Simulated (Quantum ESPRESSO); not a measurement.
Field gradients of Rb$_{2}$TeBr$_{6}$ from a PBE PAW density (pw.x of a modified build of Quantum ESPRESSO, JTH datasets) with the all-electron reconstruction of Petrilli and co-workers, 20 Ha, k-mesh 4×4×4 through Γ:

```
CELL_PARAMETERS angstrom
      0.00000     5.48010     5.31732
      5.48010     0.00000     5.31732
      5.48010     5.48010     0.00000
ATOMIC_POSITIONS crystal
  Rb 0.75000 0.75000 0.75000
  Rb 0.25000 0.25000 0.25000
  Te 0.00000 0.00000 0.00000
  Br 0.75084 0.24916 0.75084
  Br 0.24916 0.75084 0.24916
  Br 0.75084 0.24916 0.24916
  Br 0.24916 0.75084 0.75084
  Br 0.74405 0.74405 0.25595
  Br 0.25595 0.25595 0.74405
```
The cell was made here from a computed Materials Project entry: strained by -2 % along the cube axis and by +1 % across it, atoms relaxed (PBE without dispersion, pw.x of Quantum ESPRESSO, symmetry kept). The parent is Rb2TeBr6 in Fm-3m; whether this form has been observed was not checked. Stability against distortions was not tested.

Vzz is the sum of three terms, each taken along its main axis: the smooth valence density, the ions (nucleus and frozen core) with the augmentation charges of all other spheres, and the all-electron minus smooth density in the atom's own sphere. The split hangs on the datasets.  Cores are frozen. Against all-electron runs on small test molecules, this scheme's |Vzz| missed by −5 % on Br. Te had no test against all-electron runs. Spin–orbit coupling is left out, a limit on Te.

| site | smooth valence density | ions and other spheres | own sphere | Vzz (a.u.) |
|---|---|---|---|---|
| Te (atom 3) | -0.002 | 0.001 | (withheld) | (withheld) |
| Br1 (atoms 4, 5, 6, 7) | 0.030 | 0.068 | (withheld) | (withheld) |
| Br2 (atoms 8, 9) | 0.029 | 0.071 | (withheld) | (withheld) |

Fill in the missing entries.


- Te (atom 3), own sphere: -0.101
- Te (atom 3), Vzz (a.u.): -0.102
- Br1 (atoms 4, 5, 6, 7), own sphere: 3.642
- Br1 (atoms 4, 5, 6, 7), Vzz (a.u.): 3.740
- Br2 (atoms 8, 9), own sphere: 3.695
- Br2 (atoms 8, 9), Vzz (a.u.): 3.795
